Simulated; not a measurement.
## What DFT gives for Cs₂AgC₂

```
C Cs Ag
1.0
     5.70909    0.00000    0.00000
    -2.85454    4.94422    0.00000
     0.00000    0.00000    5.30277
C Cs Ag
2 2 1
Direct
  0.00000 0.00000 0.37950
  0.00000 0.00000 0.62050
  0.33330 0.66670 0.26830
  0.66670 0.33330 0.73170
  0.00000 0.00000 0.00000
```

Single point with r2SCAN, no spin polarisation. Cutoff 500 eV, PAW datasets, 7×7×7 Γ-centred k mesh, fermi-dirac filling (width 0.1 eV).

Formation energy: 0.32 eV an atom against the elements' usual phases (free molecules for gases, crystals otherwise, with no correction for O₂ or N₂), so at this geometry it isn't bound against them. Relaxing would lower it.
At the Fermi level: It is a metal, with about 3.3 states/eV a cell as the mean within 0.25 eV of the Fermi level.
Forces: The largest is on C2 (and as large on other atoms): 0.97 eV/Å, components (0.00, 0.00, -0.97). It makes 0° with the line to a nearest neighbour, C1 at 1.28 Å, pointing towards it.
Stress: The pressure is 0.9 GPa (compression positive), so with the atoms held at these fractions the cell would first expand; the forces are large, so a full relaxation may end otherwise. The principal stresses -0.2, 1.5, 1.5 GPa differ, so its shape would change too.

Origin: a known structure type with other elements, at an estimated volume, so it need not be a known compound. Caveats: many states at the Fermi level without spin polarisation, so a magnetic state may lie lower.

Run time: the run behind this (5 atoms in its input) took 1.8 min (wall time) on one thread (processor not recorded). The program was a development build.
